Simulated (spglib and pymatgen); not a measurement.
```cif
data_CdCsF3
_chemical_formula_sum 'Cs1 Cd1 F3'
_space_group_name_H-M_alt 'Pm-3m'
_space_group_IT_number 221
_space_group_name_Hall '-P 4 2 3'
_cell_length_a 4.48681
_cell_length_b 4.48681
_cell_length_c 4.48681
_cell_angle_alpha 90.000
_cell_angle_beta 90.000
_cell_angle_gamma 90.000
loop_
_atom_site_label
_atom_site_type_symbol
_atom_site_symmetry_multiplicity
_atom_site_Wyckoff_symbol
_atom_site_fract_x
_atom_site_fract_y
_atom_site_fract_z
_atom_site_occupancy
Cs1 Cs 1 a 0.00000 0.00000 0.00000 1
Cd1 Cd 1 b 0.50000 0.50000 0.50000 1
F1 F 3 c 0.00000 0.50000 0.50000 1
```

Q: Which lines does a powder of this crystal give with Ag Kα radiation (λ = 0.560885 Å)?

A: Simulated powder pattern, Ag Kα, λ = 0.560885 Å (kinematic, ideal powder, no thermal factors, no anomalous dispersion; the 30 strongest lines at most, above 1 %, up to 2θ = 30°):

| 2θ (°) | I/Imax (%) | hkl |
|---|---|---|
| 10.14 | 100 | (110) |
| 12.43 | 4.4 | (111) |
| 14.36 | 37 | (200) |
| 17.61 | 47 | (211) |
| 20.37 | 26 | (220) |
| 22.80 | 22 | (310) |
| 23.93 | 1.5 | (311) |
| 25.01 | 8.9 | (222) |
| 27.05 | 26 | (321) |
| 28.96 | 4.1 | (400) |

The structure is the DFT-relaxed one (GGA, GGA+U or r2SCAN) of Materials Project entry mp-8399. (spglib and pymatgen; tolerance 0.01 Å.)
